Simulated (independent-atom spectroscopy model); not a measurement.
Y₂In₈Co: ion backscattering

Material: Y₂In₈Co, density 7.357 g/cm³ (from a DFT-relaxed cell). Simulated ion backscattering from a thin film (Rutherford cross sections with L'Ecuyer screening, mean atomic weights, no energy loss or resonances); ideal resolution, and atoms about as light as the ion give no peak.

Conditions: 0.1 MeV ¹H ions, scattering angle 160°.

| energy (keV) | assignment | relative intensity | kinematic factor | cross section (b/sr) |
| --- | --- | --- | --- | --- |
| 93.6 | Co | 4.0 | 0.9358 | 96.3 |
| 95.7 | Y | 16.2 | 0.9570 | 196 |
| 96.7 | In | 100.0 | 0.9665 | 301 |

**Question.** How do the shares of the listed intensity compare with the atomic fractions?

**Answer.** In: 83.2 % of the intensity, 72.7 % of the atoms; Y: 13.5 % of the intensity, 18.2 % of the atoms; Co: 3.3 % of the intensity, 9.1 % of the atoms. The Rutherford cross section grows roughly as Z².
